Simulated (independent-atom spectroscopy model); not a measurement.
# X-ray reflectivity of IrO₂ / InP / Si

Model calculation of the specular X-ray reflectivity by Parratt recursion with Névot-Croce roughness and Henke factors; no beam divergence or background; θ is the grazing angle of incidence, not 2θ. Photon energy 8047.8 eV; layers from the top.

| layer | density (g/cm³) | thickness (nm) | roughness of its top (nm) |
| --- | --- | --- | --- |
| IrO₂ | 10.09 | 50.7 | 0.31 |
| InP | 4.77 | 4 | 0.61 |
| Si | 2.33 | substrate | 0.39 |

```
θ (°)  log₁₀ R
 0.07    -0.01
 0.09    -0.02
 0.11    -0.02
 0.13    -0.02
 0.15    -0.03
 0.17    -0.03
 0.19    -0.04
 0.21    -0.04
 0.23    -0.05
 0.25    -0.05
 0.27    -0.06
 0.29    -0.07
 0.31    -0.08
 0.33    -0.09
 0.35    -0.11
 0.37    -0.14
 0.39    -0.19
 0.41    -0.34
 0.43    -0.56
 0.45    -0.79
 0.47    -0.92
 0.49    -1.13
 0.51    -1.13
 0.53    -1.39
 0.55    -1.40
 0.57    -1.43
 0.59    -1.67
 0.61    -1.69
 0.63    -1.66
 0.65    -1.84
 0.67    -1.99
 0.69    -1.90
 0.71    -1.94
 0.73    -2.17
 0.75    -2.22
 0.77    -2.08
 0.79    -2.18
 0.81    -2.48
 0.83    -2.39
 0.85    -2.23
 0.87    -2.42
 0.89    -2.77
 0.91    -2.51
 0.93    -2.38
 0.95    -2.66
 0.97    -2.99
 0.99    -2.62
 1.01    -2.53
 1.03    -2.88
 1.05    -3.16
```

The reflectivity stays below one half from 0.41° on. Away from its ends the grid shows 6 minima deeper than 0.02 in log₁₀ R, and log₁₀ R is -3.2 at 1.05°.
